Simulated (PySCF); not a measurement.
# CsI (SMILES [I][Cs]): values from several kinds of calculation

**Molecular properties.** Dipole moment: 11.73 D (B3LYP/def2-TZVPD, PySCF) [1]. Dipole moment: 11.85 D (CAM-B3LYP/def2-TZVPD, PySCF) [2]. Dipole moment: 11.80 D (M06-2X/def2-TZVPD, PySCF) [2]. Dipole moment: 11.33 D (PBE/def2-TZVPD, PySCF) [1]. Dipole moment: 12.29 D (ωB97X/def2-TZVPD, PySCF) [1]. Highest occupied level: -5.11 eV (B3LYP/def2-TZVPD, PySCF) [1]. Highest occupied level: -6.54 eV (CAM-B3LYP/def2-TZVPD, PySCF) [2]. Highest occupied level: -6.42 eV (M06-2X/def2-TZVPD, PySCF) [2]. Highest occupied level: -4.39 eV (PBE/def2-TZVPD, PySCF) [2]. Highest occupied level: -7.43 eV (ωB97X/def2-TZVPD, PySCF) [1]. Mean static polarisability: 83.3 bohr³ (B3LYP/def2-TZVPD, PySCF) [1]. Mean static polarisability: 76.6 bohr³ (CAM-B3LYP/def2-TZVPD, PySCF) [2]. Mean static polarisability: 75.2 bohr³ (M06-2X/def2-TZVPD, PySCF) [2]. Mean static polarisability: 88.3 bohr³ (PBE/def2-TZVPD, PySCF) [2]. Mean static polarisability: 89.1 bohr³ (PBE/def2-TZVPD, PySCF) [1]. Mean static polarisability: 74.9 bohr³ (ωB97X/def2-TZVPD, PySCF) [1]. Orbital gap: 3.53 eV (B3LYP/def2-TZVPD, PySCF) [1]. Orbital gap: 5.61 eV (CAM-B3LYP/def2-TZVPD, PySCF) [2]. Orbital gap: 5.15 eV (M06-2X/def2-TZVPD, PySCF) [2]. Orbital gap: 2.61 eV (PBE/def2-TZVPD, PySCF) [2]. Orbital gap: 2.55 eV (PBE/def2-TZVPD, PySCF) [1]. Orbital gap: 7.29 eV (ωB97X/def2-TZVPD, PySCF) [1].

[1] gas phase, geometry B3LYP-D3(BJ)/def2-TZVPD. [2] gas phase, geometry PBE-D3(BJ)/def2-TZVPD.

Read each number with its level of theory.
